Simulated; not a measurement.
MoP in space group P-6m2 (No. 187; Mo on 1a, P on 1f) at seven volumes, plane-wave PAW r²SCAN, shape and atoms relaxed at each. One row is withheld.

| V (Å³/atom) | P (GPa) |
|---|---|
| 13.120 | 26.03 |
| 13.553 | 15.92 |
| 13.985 | 7.33 |
| 14.418 | 0.00 |
| 14.851 | ? |
| 15.283 | -11.57 |
| 15.716 | -16.08 |

Fit the shown pressures and predict the withheld one.

P = (3/2)B₀(x^(7/2) − x^(5/2))[1 + (3/4)(B′ − 4)(x − 1)] with x = (V₀/V)^(2/3). Least squares on the six rows gives V₀ = 14.418 Å³/atom, B₀ = 225 GPa, B′ = 4.33. At V = 14.851, x = 0.9805 and P = -6.24 GPa. The run itself gave -6.25 GPa.

The r²SCAN relaxation kept the symmetry of its start; of distortions, only those at the zone centre were tested. The run is not spin-polarised.

Potentials: the later of the program's two PAW sets.
